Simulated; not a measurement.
CeO2:
```cif
data_CeO2
_chemical_formula_sum 'Ce1 O2'
_space_group_name_H-M_alt 'P 1'
_space_group_IT_number 1
_cell_length_a 3.86375
_cell_length_b 3.86375
_cell_length_c 3.86375
_cell_angle_alpha 60.000
_cell_angle_beta 60.000
_cell_angle_gamma 60.000
loop_
_space_group_symop_operation_xyz
  'x, y, z'
loop_
_atom_site_label
_atom_site_type_symbol
_atom_site_fract_x
_atom_site_fract_y
_atom_site_fract_z
_atom_site_occupancy
Ce1 Ce 0.00000 0.00000 0.00000 1
O1 O 0.25000 0.25000 0.25000 1
O2 O 0.75000 0.75000 0.75000 1
```

Relaxed with PBE.

Question: Decompose the optical modes at the zone centre into irreducible representations, and say which are infrared and Raman allowed.

Answer: Point group m-3m: Γ_opt = T1u + T2g. Infrared: T1u. Raman: T2g.

Question: Assign frequencies (DFPT, plane-wave PAW PBE; without the LO–TO term).

Answer: T1u 254, T2g 418 cm⁻¹.

Space group Fm-3m (fluorite). Symmetry was held in the PBE relaxation; phonons on a q-mesh show no instability. The workflow began spin-polarised and lost its moments. The 4f shell is in the valence. No Hubbard U is applied. Scalar-relativistic: spin–orbit coupling is off unless named, which matters more the heavier the elements.

Potentials: the later of the program's two PAW sets.
